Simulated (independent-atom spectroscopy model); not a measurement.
Model calculation of the refractive index n = 1 − δ + i β from Henke atomic scattering factors, independent atoms; the tables cover 30 eV to 30 keV.

The intended calculation: Ba₂LuSbO₆, density 7.408 g/cm³, photon energy 2984.3 eV.

Task: The run returned δ = 1.348e-01 and β = 2.462e-02. What was wrong with the input?

Result: The density was typed in kg/m³, 1000 times too large, and δ and β scale with it. The sound input gives δ = 1.348e-04 and β = 2.462e-05. The typed input was:

```yaml
formula: Ba2LuSbO6
density: 7408   # g/cm3
photon_energy: 2984.3   # eV
```
